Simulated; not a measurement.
# Conduction electrons in ThTe (Pm-3m)

```
Th Te
1.0
     3.83800    0.00000    0.00000
     0.00000    3.83800    0.00000
     0.00000    0.00000    3.83800
Th Te
1 1
Direct
  0.50000 0.50000 0.50000
  0.00000 0.00000 0.00000
```

Unless marked otherwise, the numbers come from LDA, all-electron LAPW, scalar-relativistic. k mesh 8×8×8, fine mesh 16×16×16, Fermi-Dirac smearing of 0.080 eV, basis error target 1 meV/atom. The lattice is the database's; the atoms were relaxed by PAW.

Levels and slopes are solved on a 16×16×16 mesh, and each state is taken as quadratic over its cell.

Task: What is the density of states at the Fermi level, and which bare Sommerfeld coefficient follows?

Result: N(E_F) = 0.474 states/eV/atom (both spins), so γ = (π²/3) k_B² N(E_F) = 1.12 mJ/(mol-atom K²) without electron-phonon or spin-fluctuation enhancement.

Task: What Drude plasma energy and σ/τ do the band velocities give?

Result: (ħω_p,α)² = (e²/ε₀VN_k) Σ_nkσ (∂E/∂k_α)² δ(E − E_F) gives ħω_p = (4.25, 4.25, 4.25) eV along x, y, z, and σ/τ = ε₀ω_p² = 3.7×10²⁰ Ω⁻¹m⁻¹s⁻¹ along x. Weighted by the density of states, the mean Fermi speed is 0.618×10⁶ m/s; the surface has an area of 8.46 Å⁻² for each spin direction.

Task: Which bands cross the Fermi level, and what do they carry?

Result: 

```json
{"band": "1", "filled part": "0.88", "N (states/eV/cell)": "0.545", "speed (10⁶ m/s)": "0.588", "5th to 95th percentile": "0.36 to 1.03", "area (Å⁻²)": "4.62", "filling": "partly filled"}
{"band": "2", "filled part": "0.12", "N (states/eV/cell)": "0.404", "speed (10⁶ m/s)": "0.659", "5th to 95th percentile": "0.42 to 0.85", "area (Å⁻²)": "3.84", "filling": "partly filled"}
```

Task: Map the plane k₃ = 1/2 of the mesh: how many bands lie under the Fermi level at each point, counted from the least on the plane?

Result: k₁ runs to the right and k₂ upwards, each from −½ to ½ with 0 in the middle (the axes needn't be at right angles):
```
0000111111111000
0000111111111000
0000111111111000
1111111111111111
1111111111111111
1111111111111111
1111111111111111
1111111111111111
1111111111111111
1111111111111111
1111111111111111
1111111111111111
0000111111111000
0000111111111000
0000111111111000
0000111111111000
```

Task: On PAW files the program sums the optical response inside the mesh cells, interband lines and its own Drude term. Where does ε₁ rise through zero (a sharp plasmon if ε₂ is small there), and how much light is reflected?

Result: 

```
Fine mesh                         : 16, 16, 16
Window top                        : 20 eV
Line width                        : 0.1 eV
Drude damping                     : 0.2 eV
ε₁ rises through zero at x        : 1.89, 4.46, 14.97, 15.28 eV
ε₂ there x                        : 11.29, 10.8, 0.48, 0.44
Plasma energy (x, y, z)           : 4.275, 4.275, 4.275 eV
Reflectivity at 1 eV, x-polarised : 0.646
Reflectivity at 2 eV, x-polarised : 0.4223
Reflectivity at 3 eV, x-polarised : 0.4309
```

The plasma energy here is the program's own sum at the run's smearing; it differs from the value above by up to 1 %, through mesh and smearing.

Task: What does PAW give for the same cell?

Result: N(E_F) = 0.476 states/eV/atom and ħω_p,x = 4.25 eV.

Known limits: no spin-orbit coupling on heavy atoms; these sums move with the mesh, by several per cent and more for small sheets; frozen-core PAW files fitted under PBE, their cores solved anew for the functional of the run.

Time and hardware: of two timed runs behind this (LDA band structure; inputs of 2 atoms), the shorter took 93 s of wall time and the longer 1.7 min, on one thread of Intel Xeon Platinum 8488C (Sapphire Rapids). Launch command: `dft run input.yaml --threads 1 --pin off --max-ram 3072MiB --backend cpu --events-out ev --progress --plain --runs-dir out`. The hosts were shared, so the times are rough. The program was a development build.
